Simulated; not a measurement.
An input:

Input:
```yaml
crystal:
  lattice:
    - [0.0, 5.2449214098, 5.2449214098]
    - [5.2449214098, 0.0, 5.2449214098]
    - [5.2449214098, 5.2449214098, 0.0]
  atoms:
    - { symbol: Nb, position: [0.4419081322, 0.8526972893, 0.8526972893] }
    - { symbol: Nb, position: [0.8526972893, 0.8526972893, 0.8526972893] }
    - { symbol: Nb, position: [0.8526972893, 0.4419081322, 0.8526972893] }
    - { symbol: Nb, position: [0.8526972893, 0.8526972893, 0.4419081322] }
    - { symbol: Ga, position: [0.25, 0.25, 0.25] }
    - { symbol: Se, position: [0.6520320286, 0.1159893238, 0.1159893238] }
    - { symbol: Se, position: [0.1159893238, 0.1159893238, 0.1159893238] }
    - { symbol: Se, position: [0.1159893238, 0.6520320286, 0.1159893238] }
    - { symbol: Se, position: [0.1159893238, 0.1159893238, 0.6520320286] }
    - { symbol: Se, position: [0.6156682102, 0.6156682102, 0.1529953694] }
    - { symbol: Se, position: [0.1529953694, 0.6156682102, 0.6156682102] }
    - { symbol: Se, position: [0.6156682102, 0.6156682102, 0.6156682102] }
    - { symbol: Se, position: [0.6156682102, 0.1529953694, 0.6156682102] }
kpoints:
  mp_grid: { grid: [7, 7, 7] }
hamiltonian:
  xc: r2scan
  pseudopotentials: { kind: paw }
scf:
  occupations: { method: gaussian, width: 0.05 }
relax:
  f_tol: 0.01
  max_steps: 60
  cell: { stress_tol: 0.008 }
output: { eigenvalues: true }
```

Task: How many symmetry operations and irreducible k-points will the run report?

Result: 24 operations, 20 of 343 k-points.

Task: With a cutoff of 500 eV, how many plane waves at Γ?

Result: 7391.

It took about 9 core-minutes (a rough figure) on shared server cores.

Space group F-43m. The workflow started from a Materials Project entry (that database holds measured and hypothetical structures alike); the Crystallography Open Database files this formula in space group No. 216, but the cells were not matched. Whether it is the stable phase at ambient conditions was not checked. The cell was relaxed with r²SCAN under the symmetry of its start; its stability against distortions is not shown here. The run is not spin-polarised.

Potentials: the later of the program's two PAW sets.

The program is a plane-wave DFT code.
